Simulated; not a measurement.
Generalised stacking fault of GaN (zinc blende) on the {111} plane, glide cut. The cell below holds the perfect crystal with the plane normal along z; tilting its third vector by the shift puts one fault into each cell, between planes 0.66 Å apart, at fixed cell height.

```yaml
crystal:
  lattice:
    - [3.21628, 0.00000, 0.00000]
    - [1.60814, 2.78538, 0.00000]
    - [-0.00001, 0.00000, 7.87823]
  atoms:
    - { symbol: N, position: [0.66667, 0.66667, 0.04167] }
    - { symbol: N, position: [0.33333, 0.33333, 0.37500] }
    - { symbol: N, position: [0.00000, 0.00000, 0.70833] }
    - { symbol: Ga, position: [0.00000, 0.00000, 0.95833] }
    - { symbol: Ga, position: [0.66667, 0.66667, 0.29167] }
    - { symbol: Ga, position: [0.33333, 0.33333, 0.62500] }
```

In-plane vectors a = (3.216, 0.000) Å, b = (1.608, 2.785) Å, area 8.96 Å². The shift is s times the vector a + b (length 5.571 Å), so s = 1 restores the start. Atoms relax along the normal only. γ = [E(shift) − E(0)] / area.

Calculation: PBE (plane waves to 420 eV, PAW, scalar-relativistic). k mesh 10×10×4 (Γ-centred), Fermi-Dirac smearing 0.05 eV. E is the zero-smearing estimate. Some relaxations began with atoms very close together and may have settled on another branch. As the smearing reaches across the gap at some points, the k mesh leaves noise in γ, roughly 0.02 J/m² as judged from a few cases. Faults lie only 7.9 Å apart, and holding the cell height raises γ above its relaxed value. GaN was relaxed with its symmetry unable to fall. γ is measured from zero shift.

The scan covers s from 0.000 to 0.917 in 12 points.

Task: At which s is γ highest?

Result: s = 0.333.

Task: Does γ have a local minimum between the ends of the line, and at which s?

Result: s = 0.667.

Task: What is γ at the local minimum s = 0.667, the intrinsic stacking fault?

Result: -0.04 J/m².

Task: What is the highest γ among twelve even steps of s?

Result: 9.90 J/m².

Task: Which barrier is met on the easier way from s = 0 (or 1) to s = 0.667?

Result: 1.66 J/m².

(The slope of γ gives the shear force per area between the displaced halves; near zero shift its curvature is an elastic stiffness.)
